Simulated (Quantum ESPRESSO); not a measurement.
```xyz
9
Lattice="5.0611 0.0000 0.0000 -2.5305 4.3830 0.0000 0.0000 0.0000 5.5405" Properties=species:S:1:pos:R:3 pbc="T T T"
Si    -1.2653     2.1915     3.6937
Si     2.5305     0.0000     0.0000
Si     1.2653     2.1915     1.8468
O      2.5305     2.5142     2.7703
O     -0.9121     3.4486     4.6171
O      1.6185     0.9344     0.9234
O      0.0000     1.8689     2.7703
O      3.4426     0.9344     4.6171
O      0.9121     3.4486     0.9234
```
The cell was made here from a computed Materials Project entry: O4 and its equivalents moved by 0.04 Å along (0.00, -1.00, 0.00), space group kept. The parent is SiO2 in P6₂22; whether this form has been observed was not checked. Stability against distortions was not tested.

A lattice sum over point charges, one formal value an element (Si +4, O -2), with no Sternheimer factor, costs far less than a self-consistent run. Taken along the main axis of each site's self-consistent tensor, it gives:

| site | V along that axis, point charges (a.u.) |
|---|---|
| Si (atoms 1, 2, 3) | -0.015 |
| O (atoms 4, 5, 6, 7, 8, 9) | 0.466 |

How do the values of PBE PAW (JTH datasets; density from pw.x of a modified build of Quantum ESPRESSO, gradients reconstructed from it by a script) compare?


```json
[
 {"site": "Si", "Vzz, PAW (a.u.)": "0.137", "PAW over point charges": "-9.3"},
 {"site": "O", "Vzz, PAW (a.u.)": "0.970", "PAW over point charges": "2.1"}
]
```
Along that axis the sign differs on Si.  Cores are frozen. Against all-electron runs on small test molecules, this scheme's |Vzz| missed by −6 % on Si, −2 to +6 % on O.
